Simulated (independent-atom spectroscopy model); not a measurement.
**Ba₃BPO₇: electron-excited X-ray lines**

Material: Ba₃BPO₇, density 4.644 g/cm³ (from a DFT-relaxed cell). Calculated thin-foil intensities (RBEB ionisation, xraylib yields and rates) for an ideal detector. Only a fixed set of main lines is modelled (Kα, Kβ; from Sc Lℓ, Lη, Lα, Lβ1-4,6,15, Lγ1-3; from Gd Mα and Mβ, which are rough), and Siegbahn partners within 80 eV are merged at their weighted mean. Lines under 0.5 % are left out.

Conditions: 200 keV beam, spectrum up to 20 keV.

```
energy (keV)  assignment  relative intensity
       0.183     B Kα1,2                 8.4
       0.525     O Kα1,2               100.0
       2.010     P Kα1,2                25.0
       2.136     P Kβ1,3                 1.1
       3.954       Ba Lℓ                 3.0
       4.331       Ba Lη                0.95
       4.465    Ba Lα1,2                77.1
       4.827      Ba Lβ1                34.4
       4.897    Ba Lβ3,4                13.6
       4.994      Ba Lβ6                0.67
       5.157   Ba Lβ2,15                12.2
       5.531      Ba Lγ1                 5.6
       5.804    Ba Lγ2,3                 3.1
```

Problem. How do the shares of the listed intensity compare with the atomic fractions?

Solution. Ba: 52.8 % of the intensity, 25.0 % of the atoms; O: 35.1 % of the intensity, 58.3 % of the atoms; P: 9.2 % of the intensity, 8.3 % of the atoms; B: 2.9 % of the intensity, 8.3 % of the atoms. Ionisation cross sections and fluorescence yields differ from line to line.
